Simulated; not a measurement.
Input:

Input:
```yaml
crystal:
  lattice:
    - [1.5926950734, 0.9195429294, 7.699877]
    - [-1.5926950734, 0.9195429294, 7.699877]
    - [0.0, -1.8390858587, 7.699877]
  atoms:
    - { symbol: Mg, position: [0.0, 0.0, 0.0] }
    - { symbol: Mg, position: [0.221933, 0.221933, 0.221933] }
    - { symbol: Mg, position: [0.778067, 0.778067, 0.778067] }
kpoints:
  mp_grid: { grid: [15, 15, 15] }
basis: { xc_grid: 2 }
hamiltonian:
  xc: pbesol
  pseudopotentials: { paw: { folder: ./paw }, kind: paw }
scf:
  occupations: { method: gaussian, width: 0.1 }
relax:
  f_tol: 0.002
  max_steps: 60
  cell: { stress_tol: 0.008 }
output: { eigenvalues: true }
```

Output (shortened):

```
basis.fft_grid_basis auto: the FFT boxes are laid along the combinations [[1, 0, -1], [0, 1, -1], [0, 0, 1]] of the cell's own vectors, 3.185, 3.185 and 7.916 …
Pseudopotential: Mg, paw, valence charge 10
Functional definition: PBEsol
Crystal: 3 atoms, lattice volume = 67.661 Å³
Basis set: ecut = 420 eV, 1321 PW (Γ), FFT grids on a1−a3, a2−a3, a3, exchange–correlation on 48×48×108 points (8 copies of the dense FFT grid, shifted against one another)
Bands: 19, of which v1, the nominal top of the filled ones, is band 15 counted from 1 (14 counted from 0)
Symmetry: 12 space group operations
Space group: R-3m (ITA 166), of the structure as read, at distance tolerance 4.1e-5 Å
k-points: 344 of 3375
SCF iter   1: F=—  HF=-5736.197967 eV  |F-HF|=—  |Δ(HF+E_count)|=         —  Δρ=1.39e-2  dr2=1.73e-1  ethr=3.10e-3  ⟨swp⟩=5.1  Hψ=28344  notcnv=0
preconditioner: auto → Kerker (q_TF=auto, 2.382 Å⁻¹)
SCF iter   2: F=—  HF=-5736.179955 eV  |F-HF|=—  |Δ(HF+E_count)|=   1.80e-2  Δρ=9.71e-3  dr2=8.74e-2  ethr=5.75e-4  ⟨swp⟩=1.9  Hψ=10047  notcnv=0  defer=9
SCF iter   3: F=—  HF=-5736.152302 eV  |F-HF|=—  |Δ(HF+E_count)|=   2.77e-2  Δρ=1.68e-3  dr2=2.28e-3  ethr=2.91e-4  ⟨swp⟩=2.0  Hψ=7826  notcnv=0  defer=9
SCF iter   4: F=—  HF=-5736.152002 eV  |F-HF|=—  |Δ(HF+E_count)|=   3.00e-4  Δρ=2.00e-4  dr2=1.49e-5  ethr=7.59e-6  ⟨swp⟩=2.8  Hψ=11924  notcnv=0  defer=9
SCF iter   5: F=—  HF=-5736.151988 eV  |F-HF|=—  |Δ(HF+E_count)|=   1.42e-5  Δρ=4.46e-5  dr2=1.89e-6  ethr=4.96e-8  ⟨swp⟩=2.9  Hψ=11822  notcnv=0  defer=9
SCF iter   6: F=—  HF=-5736.151988 eV  |F-HF|=—  |Δ(HF+E_count)|=   2.22e-8  Δρ=1.61e-5  dr2=2.31e-7  ethr=6.30e-9  ⟨swp⟩=1.1  Hψ=7215  notcnv=0  defer=9
SCF iter   7: F=-5736.151988 eV  HF=-5736.151988 eV  |F-HF|=1.44e-10  |Δ(HF+E_count)|=   5.55e-8  Δρ=2.58e-6  dr2=3.23e-9  ethr=3.33e-10  ⟨swp⟩=5.1  Hψ=23777  notcnv=0
SCF 1 converged in 7 iterations: F = -5736.151988 eV  dr2 = 3.23e-9
relax step   1: F+E_penalty+E_count = -5736.15198759 eV  Δ(F+E_penalty+E_count) = +0.000e0 eV  max|allowed force component| = 1.074e-2 eV/Å  Δτ_max = 0.0000 Å  P = -0.014 GPa  Ω = 67.661 Å³  (7 SCF iters, dr2 threshold 1.00e-7 eV, accepted)
Crystal: 3 atoms, lattice volume = 67.638 Å³
iter 1 solved again at ethr=1.37e-7 eV; its pass at ethr=3.10e-3 eV (dr2=4.10e-5 eV) is discarded
SCF iter   1: F=—  HF=-5736.152077 eV  |F-HF|=—  |Δ(HF+E_count)|=         —  Δρ=8.31e-5  dr2=3.95e-5  ethr=1.37e-7  ⟨swp⟩=3.0  Hψ=35658  notcnv=0
preconditioner: auto → Kerker (q_TF=auto, 2.383 Å⁻¹)
SCF iter   2: F=—  HF=-5736.152062 eV  |F-HF|=—  |Δ(HF+E_count)|=   1.44e-5  Δρ=5.44e-5  dr2=1.82e-5  ethr=1.32e-7  ⟨swp⟩=1.0  Hψ=6536  notcnv=0
SCF iter   3: F=—  HF=-5736.152060 eV  |F-HF|=—  |Δ(HF+E_count)|=   2.09e-6  Δρ=9.09e-6  dr2=1.98e-7  ethr=6.06e-8  ⟨swp⟩=1.6  Hψ=6817  notcnv=0
SCF iter   4: F=—  HF=-5736.152058 eV  |F-HF|=—  |Δ(HF+E_count)|=   2.40e-6  Δρ=3.11e-6  dr2=5.78e-9  ethr=5.31e-11  ⟨swp⟩=5.6  Hψ=26918  notcnv=0
SCF iter   5: F=-5736.152058 eV  HF=-5736.152058 eV  |F-HF|=6.48e-10  |Δ(HF+E_count)|=   1.83e-9  Δρ=1.02e-6  dr2=1.35e-9  ethr=1.93e-11  ⟨swp⟩=1.1  Hψ=20065  notcnv=0
SCF 2 converged in 5 iterations: F = -5736.152058 eV  dr2 = 1.35e-9
relax step   2: F+E_penalty+E_count = -5736.15205777 eV  Δ(F+E_penalty+E_count) = -7.018e-5 eV  max|allowed force component| = 6.081e-4 eV/Å  Δτ_max = 0.0026 Å  P = -0.001 GPa  Ω = 67.638 Å³  energy of the carried Pulay correction = +7.472e-7 eV  (5 SCF …
Crystal: 3 atoms, lattice volume = 67.633 Å³
iter 1 solved again at ethr=6.25e-10 eV; its pass at ethr=3.10e-3 eV (dr2=1.88e-7 eV) is discarded
SCF iter   1: F=—  HF=-5736.152075 eV  |F-HF|=—  |Δ(HF+E_count)|=         —  Δρ=1.21e-5  dr2=1.89e-7  ethr=6.25e-10  ⟨swp⟩=3.6  Hψ=40692  notcnv=0
preconditioner: auto → Kerker (q_TF=auto, 2.383 Å⁻¹)
SCF iter   2: F=—  HF=-5736.152063 eV  |F-HF|=—  |Δ(HF+E_count)|=   1.13e-5  Δρ=8.01e-6  dr2=9.11e-8  ethr=6.25e-10  ⟨swp⟩=1.6  Hψ=6810  notcnv=0
SCF iter   3: F=-5736.152063 eV  HF=-5736.152063 eV  |F-HF|=2.11e-10  |Δ(HF+E_count)|=   1.64e-8  Δρ=1.23e-6  dr2=8.73e-10  ethr=7.58e-12  ⟨swp⟩=4.0  Hψ=25831  notcnv=0
SCF 3 converged in 3 iterations: F = -5736.152063 eV  dr2 = 8.73e-10
relax step   3: F+E_penalty+E_count = -5736.15206335 eV  Δ(F+E_penalty+E_count) = -5.579e-6 eV  max|allowed force component| = 1.679e-4 eV/Å  Δτ_max = 0.0001 Å  P = +0.001 GPa  Ω = 67.633 Å³  energy of the carried Pulay correction = +8.780e-7 eV  (3 SCF …
Crystal: 3 atoms, lattice volume = 67.633 Å³
iter 1 solved again at ethr=3.24e-8 eV; its pass at ethr=3.10e-3 eV (dr2=9.73e-6 eV) is discarded
SCF iter   1: F=—  HF=-5736.152077 eV  |F-HF|=—  |Δ(HF+E_count)|=         —  Δρ=3.88e-5  dr2=2.26e-8  ethr=3.24e-8  ⟨swp⟩=3.7  Hψ=48810  notcnv=0
preconditioner: auto → Kerker (q_TF=auto, 2.383 Å⁻¹)
SCF iter   2: F=—  HF=-5736.152063 eV  |F-HF|=—  |Δ(HF+E_count)|=   1.37e-5  Δρ=1.96e-5  dr2=5.71e-9  ethr=7.53e-11  ⟨swp⟩=2.0  Hψ=11213  notcnv=0
SCF iter   3: F=—  HF=-5736.152062 eV  |F-HF|=—  |Δ(HF+E_count)|=   1.00e-6  Δρ=4.28e-7  dr2=7.59e-11  ethr=1.90e-11  ⟨swp⟩=2.0  Hψ=7428  notcnv=0
SCF iter   4: F=—  HF=-5736.152062 eV  |F-HF|=—  |Δ(HF+E_count)|=  1.54e-10  Δρ=2.12e-7  dr2=3.38e-11  ethr=2.53e-13 (applied; sched 1.00e-12)  ⟨swp⟩=2.0  Hψ=10325  notcnv=0
SCF iter   5: F=—  HF=-5736.152062 eV  |F-HF|=—  |Δ(HF+E_count)|=  1.36e-11  Δρ=8.25e-8  dr2=1.23e-12  ethr=1.13e-13 (applied; sched 1.00e-12)  ⟨swp⟩=2.3  Hψ=7702  notcnv=0
SCF iter   6: F=-5736.152062 eV  HF=-5736.152062 eV  |F-HF|=0.00e0  |Δ(HF+E_count)|=  9.09e-13  Δρ=3.56e-8  dr2=3.02e-13  ethr=1.00e-12  ⟨swp⟩=4.1  Hψ=23652  notcnv=0
SCF 4 converged in 6 iterations: F = -5736.152062 eV  dr2 = 3.02e-13
relax step   4: F+E_penalty+E_count = -5736.15206249 eV  Δ(F+E_penalty+E_count) = +8.549e-7 eV  max|allowed force component| = 1.666e-4 eV/Å  Δτ_max = 0.0000 Å  P = +0.001 GPa  Ω = 67.633 Å³  stress off target by 2.96e-3 GPa  SCF on the basis re-selected at …
basis re-selected at this cell: Δ(F+E_penalty+E_count) = +8.549e-7 eV, ΔP = +0.000 GPa vs the last step
the relaxation is at rest under the 12 symmetry operations that the run kept from its start: a minimum is not shown …
SCF converged after 6 iterations
Stability not checked: this state was not tested for a lower state beside it, because too few of the mixer's solves of this state at the end of the SCF gave a …
Free energy (F): -5736.152062 eV
Harris-Foulkes:  -5736.152062 eV  (|F-HF|=0.00e0)
Internal energy: -5736.146174 eV  (E = F + TS)
E sigma→0 (E₀):  -5736.149118 eV
Entropy (-TS):   -0.005888 eV (-1.963 meV/atom)
Fermi energy:    5.699291 eV
--- Per-component energies (eV) ---
  E_band       = -1065.054906
  E_kinetic    = 207.848887
  E_local      = -5120.483732  (includes V_loc(G=0)·N_el)
  E_nonlocal   = 587.981121
  E_hartree    = 1743.925312
  E_xc         = -77.224035
  E_vxc        = -100.077769  (∫ρ·V_xc dr)
  E_paw        = -870.127909  (= ΣΔE_a)
  E_vpaw       = -128.173586  (= ΣTr[D̂ρ^β])
  E_aug_tail   = -0.000442  (compensation charges beyond the density's cutoff)
  E_ewald      = -2208.241962
  E_core_change = 0.176587  (= ΣΔE_core)
  E_smearing   = -0.005888  (= −TS)
  E_closure    = 0.000000  (closes the sum)
  Σ components = -5736.152062   (vs F -5736.152062, Δ=0.00e0)
  [band-id]    e_kinetic+e_local+e_nonlocal+2·e_hartree+e_vxc+e_vpaw+e_augmentation_tail = -1065.054898   (vs E_band -1065.054906, Δ=7.78e-6)
--- Forces (eV/Å), atoms counted from 1 ---
  atom   1  Mg     0.00000000     0.00000000     0.00000000
  atom   2  Mg     0.00000000     0.00000000    -0.00016660
  atom   3  Mg     0.00000000     0.00000000     0.00016660
  max |Σ_I F_I| component: 0.0 eV/Å
--- Stress (GPa, compression-positive) ---
        0.000233       0.000000       0.000000
        0.000000       0.000233       0.000000
        0.000000       0.000000       0.002958
  P = ⅓ Tr σ = 0.0011 GPa (0.011 kbar)
--- Band table (eV; the first three rows and the last of 344) ---
  k-point 0: bands = ["-69.9107", "-69.9087", "-69.9051", "-36.8629", "-36.8596", "-36.8394", "-36.8394", "-36.8375", "-36.8375", "-36.8340", "-36.8328", "-36.8328", "-1.2931", "1.2092", "1.2197", "8.4211", "8.4237", "16.8894", "16.8894"]
  k-point 1: bands = ["-69.9106", "-69.9086", "-69.9050", "-36.8629", "-36.8593", "-36.8404", "-36.8397", "-36.8385", "-36.8378", "-36.8343", "-36.8338", "-36.8330", "-1.2033", "1.1917", "1.4112", "8.2938", "8.7061", "15.1404", "15.8919"]
  k-point 2: bands = ["-69.9103", "-69.9084", "-69.9048", "-36.8626", "-36.8588", "-36.8430", "-36.8411", "-36.8406", "-36.8386", "-36.8370", "-36.8348", "-36.8336", "-0.9346", "1.3433", "1.7805", "8.3174", "9.1387", "13.0775", "13.9739"]
  k-point 343: bands = ["-69.9103", "-69.9090", "-69.9049", "-36.8698", "-36.8450", "-36.8423", "-36.8410", "-36.8403", "-36.8370", "-36.8369", "-36.8340", "-36.8334", "-0.5999", "-0.5416", "4.0958", "4.6180", "13.4401", "13.6679", "15.0891"]
--- Relaxed structure (3 steps of the walk, 3 accepted, 1 SCFs on fresh bases) ---
  F+E_penalty+E_count = -5736.15206249 eV   max|allowed force component| = 1.666e-4 eV/Å   (the final SCF, on the basis selected at the relaxed cell)
  cell:  # Å, volume = 67.6334 Å³
    - [1.5912207817405115, 0.9186917466947013, 7.710983255151751]
    - [-1.5912207817405115, 0.9186917466947013, 7.710983255151751]
    - [0.0, -1.8373834933393316, 7.710983255157716]
  atoms:
    - { symbol: Mg, position: [0.0, 0.0, 0.0] }
    - { symbol: Mg, position: [0.22204070648958246, 0.22204070648958246, 0.22204070648958246] }
    - { symbol: Mg, position: [0.7779592935104174, 0.7779592935104174, 0.7779592935104173] }
```

Cost: very roughly 25 core-seconds on shared cores.

The workflow started from a Materials Project entry (that database holds measured and hypothetical structures alike); the Crystallography Open Database copy checked does not list it. It is not the phase usual at ambient conditions (space group No. 194). Symmetry was held in the PBEsol relaxation; whether a distortion lowers the energy is not shown.

Potentials: the earlier of the program's two PAW sets. The files were generated under PBE; for other functionals the program regenerates the frozen cores, and for LDA and PBEsol the local potential too.

The program is a plane-wave DFT code.
